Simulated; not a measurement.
Here is the system:

InSb:
```
CELL_PARAMETERS angstrom
      4.17345     0.00000     0.00000
     -2.08673     3.61432     0.00000
      0.00000     0.00000     7.34891
ATOMIC_POSITIONS crystal
  In 0.00000 0.00000 0.00000
  In 0.00000 0.00000 0.50000
  Sb 0.33333 0.66667 0.25000
  Sb 0.66667 0.33333 0.75000
```

This is the PBEsol-relaxed structure.

Task: All from PBEsol in a plane-wave PAW code, unless another level is named. Estimate the Hill bulk and shear moduli.

Result: 54.4 and 15.1 GPa.

Task: Next, the highest zone-centre frequency?

Result: 114 cm^-1.

Space group P6_3/mmc (NiAs type). The start of the workflow was typed in or built on a structure type; neither database checked (COD, Materials Project) lists it. It is not the phase usual at ambient conditions (space group No. 216). Symmetry was held in the PBEsol relaxation; of distortions, only those at the zone centre were tested. As this level gives no gap, shear constants depend on the k-mesh and smearing (Fermi–Dirac, 0.1 eV here). As this level gives no gap, phonon frequencies hold no LO–TO term and depend on the k-mesh and smearing (Fermi–Dirac, 0.1 eV here). Spin–orbit coupling is left out wherever it is not named.

Potentials: the earlier of the program's two PAW sets. The files were generated under PBE; for other functionals the program regenerates the frozen cores, and for LDA and PBEsol the local potential too.
